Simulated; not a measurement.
Crystals of one structure type (simple cubic) and one family of elements, relaxed and computed with PBE in a plane-wave PAW code.

```
crystal  V (Å³/atom)  B₀ by P(V) fit (GPa)
-------  -----------  --------------------
Ru             15.83                   221
Mo             17.66                   191
Pd             17.86                     ?
Ag             20.79                  67.0
```

Problem. Fit a straight line to ln B₀ against ln V and predict the withheld value.

Solution. Least squares on the 3 shown rows: ln B₀ = -4.54 × ln V + (18.069), with a scatter of 16 %. For Pd this gives 146. The run itself gave 121, a miss somewhat larger than the scatter.

Constructed cells (a structure type filled with these elements, in neither database checked): Ru, simple cubic; Mo, simple cubic; Pd, simple cubic; Ag, simple cubic. Not the usual ambient phase: Ru, simple cubic; Mo, simple cubic; Pd, simple cubic; Ag, simple cubic. All cells were relaxed under the symmetry of their starts (and spin orders); stability against distortions was not tested throughout. Rows with no word on spin ran without spin polarisation. Scalar-relativistic: spin–orbit coupling is off unless named, which matters more the heavier the elements.

Potentials: the later of the program's two PAW sets.
